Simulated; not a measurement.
In2Ni21B6:
```
CELL_PARAMETERS angstrom
      0.00000     5.24478     5.24478
      5.24478     0.00000     5.24478
      5.24478     5.24478     0.00000
ATOMIC_POSITIONS crystal
  In 0.25000 0.25000 0.25000
  In 0.75000 0.75000 0.75000
  Ni 0.84160 0.38613 0.38613
  Ni 0.15840 0.61387 0.61387
  Ni 0.61387 0.61387 0.15840
  Ni 0.38613 0.38613 0.84160
  Ni 0.38613 0.84160 0.38613
  Ni 0.61387 0.15840 0.61387
  Ni 0.61387 0.61387 0.61387
  Ni 0.38613 0.38613 0.38613
  Ni 0.66389 0.33611 0.00000
  Ni 0.33611 0.66389 0.00000
  Ni 0.00000 0.00000 0.33611
  Ni 0.00000 0.00000 0.66389
  Ni 0.00000 0.66389 0.33611
  Ni 0.00000 0.33611 0.66389
  Ni 0.33611 0.00000 0.00000
  Ni 0.66389 0.00000 0.00000
  Ni 0.33611 0.00000 0.66389
  Ni 0.66389 0.00000 0.33611
  Ni 0.00000 0.33611 0.00000
  Ni 0.00000 0.66389 0.00000
  Ni 0.00000 0.00000 0.00000
  B  0.72709 0.72709 0.27291
  B  0.27291 0.27291 0.72709
  B  0.27291 0.72709 0.72709
  B  0.72709 0.27291 0.27291
  B  0.72709 0.27291 0.72709
  B  0.27291 0.72709 0.27291
```
The run is spin-polarised; directions of the spins, atom by atom (0 marks moments of about 0.1 μB or less, which twelve of the Ni atoms carry, not strictly none): 0 0 0 0 0 0 0 0 0 0 0 0 0 0 0 0 0 0 0 0 0 0 ↑ 0 0 0 0 0 0.

Relaxed with r²SCAN. Special points in fractions of this cell's reciprocal vectors: Γ (0.000, 0.000, 0.000); X (0.500, 0.000, 0.500); U (0.625, 0.250, 0.625); K (0.375, 0.375, 0.750); L (0.500, 0.500, 0.500); W (0.500, 0.250, 0.750).

**Question.** List the band energies nearest the Fermi level at these points for plane-wave PAW r²SCAN.

**Answer.** In eV from the Fermi level; about four levels below and three above (degenerate sets whole), none deeper than 8.9 eV; points with the same levels are listed once.

```tsv
k	below	above
Γ ↑	-0.36 -0.36 -0.34 -0.34 -0.34	1.11 1.11 1.11
X ↑	-0.38 -0.29 -0.25 -0.13	0.03 0.06 0.06
U ↑	-0.33 -0.28 -0.17 -0.12	0.13 0.34 0.49
L ↑	-0.10 -0.10 -0.04 -0.02 -0.02	0.38 0.71 0.71
W ↑	-0.27 -0.24 -0.24 -0.22	0.07 0.47 0.47
Γ ↓	-0.34 -0.34 -0.34 -0.34 -0.34 -0.27 -0.27 -0.27	1.22 1.22 1.22
X ↓	-0.30 -0.30 -0.24 -0.16 -0.16	0.16 0.17 0.17
U ↓	-0.20 -0.16 -0.15 -0.11	0.08 0.11 0.22
L ↓	-0.32 -0.25 -0.25 -0.24	0.04 0.04 0.29 0.29
W ↓	-0.24 -0.24 -0.06 -0.01 -0.01	0.17 0.17 0.18
```

Space group Fm-3m. The first step of the workflow began from a Materials Project structure, measured or hypothetical; the Crystallography Open Database files this formula in space group No. 225, but the cells were not matched. Whether it is the stable phase at ambient conditions was not checked. The cell was relaxed with r²SCAN under the symmetry of its start; whether a distortion lowers the energy is not shown. Spin order of the final state: ferromagnetic, the only order run, not a proven ground state. Other orbital occupations within this spin state were not tried. Spin–orbit coupling is left out wherever it is not named.

Potentials: the later of the program's two PAW sets.
